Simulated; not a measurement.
Input file for the unnamed code:

Unnamed-code input:
```yaml
crystal:
  lattice:
    - [10.3336817262, 0.0, 0.0]
    - [0.0, 10.3336817262, 0.0]
    - [0.0, 0.0, 5.1329075844]
  atoms:
    - { symbol: Ta, position: [0.5900399066, 0.9082646604, 0.0044397075] }
    - { symbol: Ta, position: [0.5917353396, 0.0900399066, 0.5044397075] }
    - { symbol: Ta, position: [0.4099600934, 0.0917353396, 0.0044397075] }
    - { symbol: Ta, position: [0.4082646604, 0.9099600934, 0.5044397075] }
    - { symbol: Ta, position: [0.9099600934, 0.5917353396, 0.4955602925] }
    - { symbol: Ta, position: [0.9082646604, 0.4099600934, 0.9955602925] }
    - { symbol: Ta, position: [0.0900399066, 0.4082646604, 0.4955602925] }
    - { symbol: Ta, position: [0.0917353396, 0.5900399066, 0.9955602925] }
    - { symbol: Ta, position: [0.0019815413, 0.8507596611, 0.7464832178] }
    - { symbol: Ta, position: [0.6492403389, 0.5019815413, 0.2464832178] }
    - { symbol: Ta, position: [0.9980184587, 0.1492403389, 0.7464832178] }
    - { symbol: Ta, position: [0.3507596611, 0.4980184587, 0.2464832178] }
    - { symbol: Ta, position: [0.4980184587, 0.6492403389, 0.7535167822] }
    - { symbol: Ta, position: [0.8507596611, 0.9980184587, 0.2535167822] }
    - { symbol: Ta, position: [0.5019815413, 0.3507596611, 0.7535167822] }
    - { symbol: Ta, position: [0.1492403389, 0.0019815413, 0.2535167822] }
    - { symbol: Ta, position: [0.2002845771, 0.2959543582, 0.9981298377] }
    - { symbol: Ta, position: [0.2040456418, 0.7002845771, 0.4981298377] }
    - { symbol: Ta, position: [0.7997154229, 0.7040456418, 0.9981298377] }
    - { symbol: Ta, position: [0.7959543582, 0.2997154229, 0.4981298377] }
    - { symbol: Ta, position: [0.2997154229, 0.2040456418, 0.5018701623] }
    - { symbol: Ta, position: [0.2959543582, 0.7997154229, 0.0018701623] }
    - { symbol: Ta, position: [0.7002845771, 0.7959543582, 0.5018701623] }
    - { symbol: Ta, position: [0.7040456418, 0.2002845771, 0.0018701623] }
    - { symbol: As, position: [0.0040822009, 0.7933137642, 0.2461396701] }
    - { symbol: As, position: [0.7066862358, 0.5040822009, 0.7461396701] }
    - { symbol: As, position: [0.9959177991, 0.2066862358, 0.2461396701] }
    - { symbol: As, position: [0.2933137642, 0.4959177991, 0.7461396701] }
    - { symbol: As, position: [0.4959177991, 0.7066862358, 0.2538603299] }
    - { symbol: As, position: [0.7933137642, 0.9959177991, 0.7538603299] }
    - { symbol: As, position: [0.5040822009, 0.2933137642, 0.2538603299] }
    - { symbol: As, position: [0.2066862358, 0.0040822009, 0.7538603299] }
kpoints:
  mp_grid: { grid: [4, 4, 8] }
  band_path:
    path:
      - [[0.0, 0.0, 0.0], [0.0, 0.5, 0.0], [0.5, 0.5, 0.0], [0.0, 0.0, 0.0], [0.0, 0.0, 0.5], [0.0, 0.5, 0.5], [0.5, 0.5, 0.5], [0.0, 0.0, 0.5]]  # Γ-X-M-Γ-Z-R-A-Z
      - [[0.0, 0.5, 0.0], [0.0, 0.5, 0.5]]  # X-R
      - [[0.5, 0.5, 0.0], [0.5, 0.5, 0.5]]  # M-A
    npoints: 7
hamiltonian:
  xc: r2scan
  pseudopotentials: { kind: paw }
scf:
  n_extra_bands: 40
  convergence: { dr2_threshold: 0.0000000001 }
  occupations: { method: gaussian, width: 0.05 }
checkpoint: { write: metal.run }
output:
  forces: true
  stress: true
  eigenvalues: true
  cutoff_correction: 700 eV
  dos:
    e_range: [-15.0, 12.0]
    de: 0.05
    nscf_kmesh: { grid: [6, 6, 12] }
    projected: { site_lists: { cell: [As, Ta] } }
```

Output (shortened):

```
Pseudopotentials: kind: paw
Pseudopotential: Ta, paw, valence charge 13
Pseudopotential: As, paw, valence charge 15
Functional definition: r2SCAN
Crystal: 32 atoms, lattice volume = 548.117 Å³
Basis set: ecut = 500 eV, 13935 PW (Γ), exchange–correlation on 320×320×160 points (64 copies of the dense FFT grid, shifted against one another)
Bands: 256, of which v1, the nominal top of the filled ones, is band 216 counted from 1 (215 counted from 0)
Symmetry: 8 space group operations
Space group: P42/n (ITA 86), of the structure as read, at distance tolerance 8.2e-5 Å
k-points: 30 of 128
PAW frozen core: Ta, regenerated for the run's functional
PAW frozen core: As, regenerated for the run's functional
Initial wavefunctions: pseudopotential atomic-orbital guess
Eigensolver: davidson
Functional: x = r2scan, c = r2scan; τ floored in thin density (d = 2e-4 eV/Å³)
all-band conjugate gradients solve this SCF's bands
SCF 1 converged in 11 iterations: F = -277593.173432 eV  dr2 = 2.06e-11
SCF converged after 11 iterations
Free energy (F): -277593.173432 eV
Harris-Foulkes:  -277593.173432 eV  (|F-HF|=1.16e-10)
Internal energy: -277593.156110 eV  (E = F + TS)
E sigma→0 (E₀):  -277593.164771 eV
Entropy (-TS):   -0.017322 eV (-0.541 meV/atom)
Estimated correction to a cutoff of 700 eV: -0.079542 eV
Fermi energy:    18.884468 eV
--- Per-component energies (eV) ---
  E_band       = -3971.092782
  E_kinetic    = 9664.731684
  E_local      = -24549.149132  (includes V_loc(G=0)·N_el)
  E_nonlocal   = -5001.116253
  E_hartree    = 11399.692526
  E_xc         = -5519.170300
  E_vxc        = -6031.246371  (∫ρ·V_xc dr)
  E_paw        = -216949.096773  (= ΣΔE_a)
  E_vpaw       = -1157.681345  (= ΣTr[D̂ρ^β])
  E_aug_tail   = 0.001940  (compensation charges beyond the density's cutoff)
  E_vtau       = 303.981424  (kinetic-family band-sum trace: ∫τ·v_τ [+ j·A + Jᵃ·Aᵃ] dr)
  E_ewald      = -46609.239815
  E_core_change = -29.809988  (= ΣΔE_core)
  E_smearing   = -0.017322  (= −TS)
  E_closure    = 0.000000  (closes the sum)
  Σ components = -277593.173432   (vs F -277593.173432, Δ=0.00e0)
--- Forces (eV/Å), atoms counted from 1 ---
  atom   1  Ta     0.00116645    -0.00187428     0.00019733
  atom   2  Ta     0.00187428     0.00116645     0.00019733
  atom   3  Ta    -0.00116645     0.00187428     0.00019733
  atom   4  Ta    -0.00187428    -0.00116645     0.00019733
  atom   5  Ta    -0.00116645     0.00187428    -0.00019733
  atom   6  Ta    -0.00187428    -0.00116645    -0.00019733
  atom   7  Ta     0.00116645    -0.00187428    -0.00019733
  atom   8  Ta     0.00187428     0.00116645    -0.00019733
  atom   9  Ta     0.00101961    -0.00040229     0.00036636
  atom  10  Ta     0.00040229     0.00101961     0.00036636
  atom  11  Ta    -0.00101961     0.00040229     0.00036636
  atom  12  Ta    -0.00040229    -0.00101961     0.00036636
  atom  13  Ta    -0.00101961     0.00040229    -0.00036636
  atom  14  Ta    -0.00040229    -0.00101961    -0.00036636
  atom  15  Ta     0.00101961    -0.00040229    -0.00036636
  atom  16  Ta     0.00040229     0.00101961    -0.00036636
  atom  17  Ta     0.00019945    -0.00040163     0.00117930
  atom  18  Ta     0.00040163     0.00019945     0.00117930
  atom  19  Ta    -0.00019945     0.00040163     0.00117930
  atom  20  Ta    -0.00040163    -0.00019945     0.00117930
  atom  21  Ta    -0.00019945     0.00040163    -0.00117930
  atom  22  Ta    -0.00040163    -0.00019945    -0.00117930
  atom  23  Ta     0.00019945    -0.00040163    -0.00117930
  atom  24  Ta     0.00040163     0.00019945    -0.00117930
  atom  25  As    -0.00296412    -0.00018132     0.00110085
  atom  26  As     0.00018132    -0.00296412     0.00110085
  atom  27  As     0.00296412     0.00018132     0.00110085
  atom  28  As    -0.00018132     0.00296412     0.00110085
  atom  29  As     0.00296412     0.00018132    -0.00110085
  atom  30  As    -0.00018132     0.00296412    -0.00110085
  atom  31  As    -0.00296412    -0.00018132    -0.00110085
  atom  32  As     0.00018132    -0.00296412    -0.00110085
  max |Σ_I F_I| component: 1.08e-18 eV/Å
--- Stress (GPa, compression-positive) ---
       -0.006596       0.000000       0.000000
        0.000000      -0.006596       0.000000
        0.000000       0.000000      -0.006781
  P = ⅓ Tr σ = -0.0067 GPa (-0.067 kbar)
  The stress holds the Pulay correction. Without it, at fixed plane waves, as pw.x and ABINIT print it: P = -0.0638 GPa
  The stress includes an estimate of the error left by incomplete SCF convergence (largest component 0.0000 GPa).
--- Band table (eV; the first three rows and the last of 30) ---
  k-point 0: bands = ["-51.0106", "-51.0070", "-50.9954", "-50.9934", "-50.9911", "-50.9911", "-50.9902", "-50.9902", "-50.7847", "-50.7843", "-50.7830", "-50.7830", "-50.7409", "-50.7409", "-50.7402", "-50.7402", "-50.6700", "-50.6664", "-50.6441", …
  k-point 1: bands = ["-51.0100", "-51.0066", "-50.9959", "-50.9941", "-50.9913", "-50.9913", "-50.9900", "-50.9900", "-50.7829", "-50.7825", "-50.7813", "-50.7813", "-50.7424", "-50.7422", "-50.7417", "-50.7417", "-50.6693", "-50.6658", "-50.6452", …
  k-point 2: bands = ["-51.0080", "-51.0053", "-50.9971", "-50.9958", "-50.9915", "-50.9915", "-50.9897", "-50.9897", "-50.7778", "-50.7774", "-50.7765", "-50.7765", "-50.7467", "-50.7462", "-50.7460", "-50.7460", "-50.6670", "-50.6638", "-50.6481", …
  k-point 29: bands = ["-51.0032", "-51.0018", "-51.0011", "-50.9997", "-50.9906", "-50.9906", "-50.9906", "-50.9906", "-50.7637", "-50.7628", "-50.7628", "-50.7614", "-50.7607", "-50.7598", "-50.7598", "-50.7582", "-50.6573", "-50.6573", "-50.6572", …
  band table: 256 of 256 bands, residual norms ≤ 1.0e-3 eV
```

Cost: roughly 30 core-minutes on shared cores.

Space group P4_2/n. The first step of the workflow began from a Materials Project structure, measured or hypothetical; the Crystallography Open Database copy checked does not list it. Whether it is the stable phase at ambient conditions was not checked. Symmetry was held in the r²SCAN relaxation; its stability against distortions is not shown here. No spin polarisation was allowed. Spin–orbit coupling is left out wherever it is not named.

Potentials: the later of the program's two PAW sets.

The unnamed code is a plane-wave DFT program.
